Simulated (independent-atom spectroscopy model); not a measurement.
# Cr₂B: neutron scattering length density

Material: Cr₂B, density 6.572 g/cm³ (from a cell in the Crystallography Open Database). Computed from tabulated neutron scattering lengths and cross sections; absorption goes as the wavelength, and magnetic scattering is left out.

Wavelength 4 Å.

```
Scattering length density                                : 4.33 × 10⁻⁶ Å⁻²
Absorption coefficient                                   : 59.3 cm⁻¹
Incoherent coefficient                                   : 0.185 cm⁻¹
N × coherent cross section (no crystal structure)        : 0.236 cm⁻¹
1/e length, absorption and incoherent                    : 0.168 mm
X-ray scattering length density at Cu Kα (rₑNΣf₁, Henke) : 51.2 × 10⁻⁶ Å⁻²
```
